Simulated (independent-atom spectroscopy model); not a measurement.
## MgCrF₆: microprobe k-ratios

Material: MgCrF₆, density 3.214 g/cm³ (from a cell in the Crystallography Open Database). Simulated microprobe data: single-scattering Monte Carlo (8000 tracks, Dirac elastic cross sections, Joy-Luo stopping), k-ratios against notional pure-element standards, absorption on the way out, no fluorescence or Coster-Kronig feeding. H to Be give no line. Absorption of lines under 1 keV comes from tables that are poor there, so their k-ratios are uncertain by tens of per cent; lines near an edge of the matrix are ill-defined too.

Beam 15 keV at normal incidence, take-off angle 52.5°.

| line | mass share (%) | k-ratio | k / mass fraction | escaping fraction | mean depth (nm) |
| --- | --- | --- | --- | --- | --- |
| Mg Kα | 12.8 | 0.0762 | 0.60 | 0.51 | 610 |
| Cr Kα | 27.3 | 0.243 | 0.89 | 0.99 | 460 |
| F Kα | 59.9 | 0.284 | 0.47 | 0.36 | 640 |

Run: 0.57 s of CPU time on 1 thread of Intel(R) Xeon(R) Processor @ 2.60GHz (shared host), peak memory 0.87 GiB. The time includes the standards where they had not yet been cached.
